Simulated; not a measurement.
Input and command of a plane-wave DFT calculation:

```yaml
crystal:
  lattice:
    - [3.9333828223, 0.0, 0.0]
    - [0.0, 3.9333828223, 0.0]
    - [0.0, 0.0, 5.662557457]
  atoms:
    - { symbol: V, position: [0.0, 0.5, 0.203], spin: 2.0 }
    - { symbol: V, position: [0.0, 0.5, 0.703], spin: 2.0 }
    - { symbol: V, position: [0.5, 0.0, 0.297], spin: 2.0 }
    - { symbol: V, position: [0.5, 0.0, 0.797], spin: 2.0 }
    - { symbol: Pt, position: [0.0, 0.0, 0.0] }
    - { symbol: Pt, position: [0.5, 0.5, 0.5] }
basis:
  ecutwfc: 420
kpoints:
  mp_grid: { grid: [4, 4, 4] }
hamiltonian:
  xc: pbe
scf:
  occupations: { method: gaussian, width: 0.1 }
  lower_state_search: "off"
output:
  forces: true
  stress: true
  eigenvalues: true
  populations: true
magnetization:
  spin_polarized: true
```

```bash
dft run input.yaml --threads 1 --pin off --max-ram 2560MiB --backend cpu --events-out ev --progress --plain --runs-dir out
```

Processor: Intel(R) Xeon(R) Platinum 8259CL CPU @ 2.50GHz (Skylake/Cascade Lake), 1 thread, on a host shared with other jobs.

Question: Estimate time, memory and problem size.

Answer: About 25 s on 1 thread of Intel(R) Xeon(R) Platinum 8259CL CPU @ 2.50GHz (Skylake/Cascade Lake), with other jobs on the host, peak memory 0.51 GiB. It solves 58 bands at 18 k points (the mesh reduced by the symmetry that the task leaves, which can be less than the crystal's) with about 1723 plane waves, in 19 SCF iterations.
